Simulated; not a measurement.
## SnO: do the settings matter for the field gradients?

Cell: a measured structure from the Crystallography Open Database (COD), taken as it stands.

```
CELL_PARAMETERS angstrom
3.79860 0.00000 0.00000
0.00000 3.79860 0.00000
0.00000 0.00000 4.84080
ATOMIC_POSITIONS crystal
Sn 0.50000 0.00000 0.23690
Sn 0.00000 0.50000 0.76310
O 0.00000 0.00000 0.00000
O 0.50000 0.50000 0.00000
```

Atoms are numbered from 1 in the order listed; like atoms form one site, named after its first atom.

Reference run. Level of theory: DFT, PBE, plane waves and PAW, scalar-relativistic, 420 eV cutoff, Γ-centred 12×12×10 k-points, Fermi–Dirac smearing 0.05 eV.

(1) The input is changed as follows: `scf.occupations`: {method: fermi_dirac, width: 0.05} → {method: methfessel_paxton, width: 2.0}; `scf.max_iter`: not typed → 50. What happens to V_zz (10²¹ V/m²) and η?

Answers

(1) 

```json
{"site": "Sn", "atom": "1", "V_zz reference": "-17.61", "η reference": "0.00", "V_zz changed": "-17.26", "η changed": "0.00"}
{"site": "O", "atom": "3", "V_zz reference": "0.11", "η reference": "0.00", "V_zz changed": "0.76", "η changed": "0.00"}
```

The largest change of V_zz is on O, from 0.11 to 0.76. In per cent, |V_zz| changes by -2 on Sn (all sites that start above 2). SCF iterations: 7 and 7. The changed input holds a smearing of electronvolts, so its numbers aren't properties of the crystal.

On the reference run: At this cell the principal stresses reach 5 GPa in size with PBE, which can matter for small gradients. The largest force is 0.5 eV/Å, so the atoms aren't at the calculated equilibrium and relaxing them would move these values. With no gap above 0.1 eV, as in a metal, the gradients can converge slowly in k. Without spin–orbit coupling (the program notes it for Sn) the gradients can shift by some per cent, and by up to a factor of two, as the program warns. Semilocal functionals make gaps too small and can close them, so the real compound need not be a metal.

Run times: of two timed runs behind this (inputs of 4 atoms), the shorter took 12 s of wall time and the longer 13 s, on one thread of Intel Xeon 6975P-C (Granite Rapids). Launch command: `dft run input.yaml --threads 1 --pin off --max-ram 3072MiB --backend cpu --events-out ev --progress --plain --runs-dir out`. The hosts were shared with other jobs. The program was a development build.
